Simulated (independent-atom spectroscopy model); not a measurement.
Data sheet for V₆Ga₅ from an independent-atom model

Density 6.958 g/cm³ (from a DFT-relaxed cell); formula mass 654 g/mol; mass fractions V 46.7 %, Ga 53.3 %.

**Electron mean free paths.** Calculated: TPP-2M for λ, Dirac partial waves of free atoms for elastic scattering, and the effective attenuation length L = λ(1 − 0.738 ω), ω being the single-scattering albedo. The TPP-2M gap parameter is set to 0, which shortens the paths if the solid is an insulator. Both formulas are extrapolated above 2 keV.

TPP-2M valence count per formula unit: 45; free-electron plasmon energy 19.9 eV.

```
energy (eV)  inelastic λ (nm)  elastic (nm)  transport (nm)  albedo  attenuation length (nm)
        256             0.753         0.372            1.05   0.418                    0.521
        269             0.775         0.380            1.09   0.416                    0.538
        700              1.47         0.629            3.00   0.328                     1.11
       1000              1.91         0.770            4.74   0.287                     1.50
       1200              2.19         0.857            6.08   0.265                     1.76
       1400              2.47         0.938            7.50   0.248                     2.02
       3000              4.52          1.51            22.6   0.167                     3.97
      10000              12.3          3.53             151   0.075                     11.6
```

**Photon attenuation.** Computed as the mass-weighted sum of elemental attenuation coefficients from the Elam tables.

| hν (keV) | μ/ρ (cm²/g) | half-value layer (mm) | photo (%) | coherent (%) | incoherent (%) |
| --- | --- | --- | --- | --- | --- |
| 5.79 | 319.9 | 0.00311 | 99.3 | 0.7 | 0.0 |
| 8.048 | 134.9 | 0.00738 | 98.7 | 1.2 | 0.1 |
| 40 | 4.206 | 0.237 | 92.4 | 4.5 | 3.0 |
| 59.54 | 1.418 | 0.703 | 83.9 | 6.9 | 9.1 |
| 61.7 | 1.291 | 0.771 | 82.8 | 7.2 | 10.0 |
| 140.5 | 0.2257 | 4.41 | 38.7 | 9.4 | 51.8 |
| 300 | 0.1081 | 9.21 | 8.3 | 4.6 | 87.0 |
| 511 | 0.08072 | 12.3 | 2.6 | 2.2 | 95.2 |
| 661.7 | 0.07100 | 14.0 | 1.5 | 1.5 | 97.0 |
| 784 | 0.06531 | 15.3 | 1.1 | 1.2 | 97.7 |

**X-ray optical constants.** With n = 1 − δ + iβ, δ and β are computed by summing Henke factors over the formula unit; they are rough near edges. The attenuation length counts photoabsorption alone, and no critical angle is given where β exceeds 0.3 δ.

| hν (eV) | δ | β | attenuation length (μm) | critical angle (°) |
| --- | --- | --- | --- | --- |
| 252 | 1.085e-02 | 6.035e-03 | 0.0649 | – |
| 271 | 9.689e-03 | 5.031e-03 | 0.0724 | – |
| 283 | 9.032e-03 | 4.514e-03 | 0.0772 | – |
| 392.4 | 4.990e-03 | 1.808e-03 | 0.139 | – |
| 1253.6 | 6.663e-04 | 2.975e-04 | 0.265 | – |
| 4020 | 7.780e-05 | 5.004e-06 | 4.90 | 0.715 |
| 6403.8 | 3.055e-05 | 2.697e-06 | 5.71 | 0.448 |
| 6930.3 | 2.629e-05 | 2.027e-06 | 7.02 | 0.415 |
| 8047.8 | 1.957e-05 | 1.171e-06 | 10.5 | 0.358 |
| 22162.9 | 2.662e-06 | 6.700e-08 | 66.4 | 0.132 |

The total electron density is 1.88 per Å³.

**Photoelectron survey.** Peak areas are calculated for a homogeneous solid (computed cross sections, dipole angular factors, TPP-2M paths, tabulated binding energies of the elements, no chemical shifts). The TPP-2M gap parameter is set to 0, which shortens the paths if the solid is an insulator. Listed are full shells bound by more than 14 eV, with kinetic energy above 150 eV and area above 1 % of the strongest (a doublet is listed only if both partners pass the cuts on binding and kinetic energy, and then whole if its stronger partner passes 1 %); Auger lines and the 2s levels of N, O and F are left out, and shallow levels are bands in real solids.

Conditions: photon energy 1253.6 eV, 54.7° between source and analyser.

Peaks as binding energy (eV) (assignment, relative intensity): 18.7 (Ga 3d, 23.5), 37.2 (V 3p, 22.3), 66.3 (V 3s, 10.7), 100.0 (Ga 3p3/2, 36.1), 103.5 (Ga 3p1/2, 18.7), 159.5 (Ga 3s, 17.2), 512.1 (V 2p3/2, 100.0), 519.8 (V 2p1/2, 51.1), 626.7 (V 2s, 43.5).
